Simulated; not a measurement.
Relaxed-ion elastic tensor of SnO2 in space group P4_2/nmc (No. 137; Sn on 2a, O on 4d) in GPa (Voigt order), plane-wave PAW PBEsol; density 7.32 g/cm³, 11.39 Å³ per atom.

```
  270    252   74.4    0.0    0.0    0.0
  252    270   74.4    0.0    0.0    0.0
 74.4   74.4    205    0.0    0.0    0.0
  0.0    0.0    0.0  -20.8    0.0    0.0
  0.0    0.0    0.0    0.0  -20.8    0.0
  0.0    0.0    0.0    0.0    0.0    149
```

**Question.** Is the crystal mechanically stable?

**Answer.** No: the smallest eigenvalue of C is -20.8 GPa.

The cell is a constructed one: a structure type filled with these elements; neither database checked (COD, Materials Project) lists it. It is not the phase usual at ambient conditions (space group No. 136). Symmetry was held in the PBEsol relaxation. At this level the phase is dynamically unstable (imaginary phonons). Scalar-relativistic: spin–orbit coupling is off unless named, which matters more the heavier the elements.

Potentials: the earlier of the program's two PAW sets. The files were generated under PBE; for other functionals the program regenerates the frozen cores, and for LDA and PBEsol the local potential too.
